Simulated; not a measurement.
Al₃Ni₂:
```cif
data_Al3Ni2
_chemical_formula_sum 'Al3 Ni2'
_space_group_name_H-M_alt 'P 1'
_space_group_IT_number 1
_cell_length_a 4.04296
_cell_length_b 4.04296
_cell_length_c 4.90565
_cell_angle_alpha 90.000
_cell_angle_beta 90.000
_cell_angle_gamma 120.000
loop_
_space_group_symop_operation_xyz
  'x, y, z'
loop_
_atom_site_label
_atom_site_type_symbol
_atom_site_fract_x
_atom_site_fract_y
_atom_site_fract_z
_atom_site_occupancy
Al1 Al 0.00000 0.00000 0.00000 1
Al2 Al 0.33333 0.66667 0.64761 1
Al3 Al 0.66667 0.33333 0.35239 1
Ni1 Ni 0.33333 0.66667 0.14657 1
Ni2 Ni 0.66667 0.33333 0.85343 1
```

Relaxed with PBE.

Question: Tabulate the valence density and the electron localisation function along the shortest Al–Al contact (2.75 Å), plane-wave PAW PBE.

Answer: 

```
distance from Al (Å)  density (e/Å³)   ELF
--------------------  --------------  ----
0.27                            0.07  0.07
0.41                            0.08  0.02
0.55                            0.12  0.06
0.69                            0.17  0.25
0.82                            0.21  0.50
0.96                            0.23  0.63
1.10                            0.24  0.68
1.24                            0.23  0.69
1.37                            0.23  0.69
1.51                            0.23  0.69
1.65                            0.24  0.68
1.79                            0.23  0.63
1.92                            0.21  0.50
2.06                            0.17  0.25
2.20                            0.12  0.06
2.33                            0.08  0.02
2.47                            0.07  0.07
```

The density is the valence pseudo-density with augmentation charge, so density and ELF within about 1 Å of a nucleus are not all-electron values.

Space group P-3m1 (La2O3 or Ni2Al3 type). The workflow started from a Materials Project entry (that database holds measured and hypothetical structures alike); the Crystallography Open Database copy checked does not list it. Its standing as an ambient phase is unchecked. The cell keeps a stress of up to 0.2 GPa. Symmetry was held in the PBE relaxation; of distortions, only those at the zone centre were tested. The run is not spin-polarised.

Potentials: the later of the program's two PAW sets.
